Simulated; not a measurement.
MgGaNO in space group P3m1 (No. 156; Ga on 1b, Mg on 1c, O on 1b, N on 1c) under volume change, r²SCAN in a plane-wave PAW code, shape and atoms relaxed at each volume.

```json
[
 {"V (Å³/atom)": "10.617", "E − E(relaxed) (meV/atom)": "(withheld)", "P (GPa)": "(withheld)", "gap on the k-mesh (eV)": "(withheld)"},
 {"V (Å³/atom)": "10.967", "E − E(relaxed) (meV/atom)": "22.3", "P (GPa)": "10.71", "gap on the k-mesh (eV)": "3.00"},
 {"V (Å³/atom)": "11.317", "E − E(relaxed) (meV/atom)": "5.3", "P (GPa)": "4.98", "gap on the k-mesh (eV)": "2.80"},
 {"V (Å³/atom)": "11.667", "E − E(relaxed) (meV/atom)": "0.0", "P (GPa)": "0.02", "gap on the k-mesh (eV)": "2.61"},
 {"V (Å³/atom)": "12.017", "E − E(relaxed) (meV/atom)": "4.8", "P (GPa)": "-4.26", "gap on the k-mesh (eV)": "2.42"},
 {"V (Å³/atom)": "12.367", "E − E(relaxed) (meV/atom)": "(withheld)", "P (GPa)": "(withheld)", "gap on the k-mesh (eV)": "(withheld)"},
 {"V (Å³/atom)": "12.717", "E − E(relaxed) (meV/atom)": "39.1", "P (GPa)": "-11.08", "gap on the k-mesh (eV)": "2.08"}
]
```

Q: Fill in the missing entries.

A: 
- 10.617, E − E(relaxed) (meV/atom): 52.7
- 10.617, P (GPa): 17.25
- 10.617, gap on the k-mesh (eV): 3.23
- 12.367, E − E(relaxed) (meV/atom): 18.2
- 12.367, P (GPa): -7.94
- 12.367, gap on the k-mesh (eV): 2.25

Q: What does a third-order Birch–Murnaghan fit give for V₀, B₀ and B′?

A: V₀ = 11.67 Å³/atom, B₀ = 152 GPa, B′ = 3.8.

Q: How does the gap respond to pressure near equilibrium?

A: dE_g/d ln V ≈ -6.3 eV, so dE_g/dP = −(dE_g/d ln V)/B₀ ≈ 41 meV/GPa (for the gap sampled on this mesh).

The start of the workflow was typed in or built on a structure type; neither database checked (COD, Materials Project) lists it. Its standing as an ambient phase is unchecked. The cell was relaxed with r²SCAN under the symmetry of its start; whether a distortion lowers the energy is not shown. The volume moved by -18 % from the start of the relaxation. Scalar-relativistic: spin–orbit coupling is off unless named, which matters more the heavier the elements.

Potentials: the earlier of the program's two PAW sets. The files were generated under PBE; for other functionals the program regenerates the frozen cores, and for LDA and PBEsol the local potential too.
